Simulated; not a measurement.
## CsCaH3 (Pm-3m), an elastic constant from a strain scan

Theory: DFT PBE, scalar-relativistic, plane waves, PAW. The runs took a 420 eV cutoff, a Γ-centred 6×6×6 mesh and Gaussian smearing (0.05 eV). No spin polarisation. Energies are free energies at this smearing, counted from the undisturbed cell; pressure is positive in compression.

Reference structure (as given, not relaxed at this level; it stands at 0.0 GPa, and it needn't be the usual structure):

```xyz
5
Lattice="4.6212 0.0000 0.0000 0.0000 4.6212 0.0000 0.0000 0.0000 4.6212" Properties=species:S:1:pos:R:3 pbc="T T T"
Cs    0.0000    0.0000    0.0000
Ca    2.3106    2.3106    2.3106
H     2.3106    0.0000    2.3106
H     0.0000    2.3106    2.3106
H     2.3106    2.3106    0.0000
```

The cell is strained by ε times the Voigt pattern (0, 0, 1, 0, 0, 0) (xx, yy, zz, yz, xz, xy; engineering shear) with fractional coordinates fixed. The cell holds 5 atoms in V0 = 98.69 Å³. The stress column is τ = (1/V0) dE/dε, got from the stress tensor σ (compression positive) at each point as −det(1 + εP) σ : P(1 + εP)⁻¹, with P the pattern as a tensor.

| ε | ΔE (meV/atom) | τ (GPa) |
| --- | --- | --- |
| -0.0400 | 5.486 | -2.310 |
| -0.0300 | 3.040 | -1.672 |
| -0.0200 | 1.349 | -1.083 |
| -0.0100 | 0.354 | -0.539 |
| 0.0000 | 0.000 | -0.038 |
| 0.0100 | 0.242 | 0.423 |
| 0.0200 | 1.032 | 0.847 |
| 0.0300 | 2.316 | 1.236 |
| 0.0350 | 3.133 | 1.419 |
| 0.0400 | ? | ? |

**Question.** Which combination of elastic constants does this scan measure, and how large is it?

**Answer.** For small ε, τ = τ0 + Kε with K = pᵀCp, which for this pattern is C11 in the cubic axes. The parabola through τ at ε = -0.0100, 0 and 0.0100 has slope K = 48 GPa at zero. The energies per cell, E = NΔE, of the same two points give K = 2[E(ε₊)/ε₊ − E(ε₋)/ε₋]/[(ε₊ − ε₋)V0] = 48 GPa, in agreement.

**Question.** Predict the withheld row at ε = 0.0400 from the harmonic law, and compare.

**Answer.** ΔE = V0(τ0 ε + Kε²/2)/N = 4.551 meV/atom and τ = 1.89 GPa. The calculation gives 4.061 meV/atom and 1.59 GPa: the energy lies 11 % below the harmonic value, as bonds soften when stretched.

Cost: 10 of the runs behind this (PBE single point; inputs of 5 atoms) took 0.95 to 1.6 s of wall time each (median 1.5 s), on one thread (processor not recorded). Launch command: `dft run input.yaml --threads 1 --pin off --max-ram 1228MiB --backend cpu --events-out ev --progress --plain --runs-dir out`. The program was a development build.
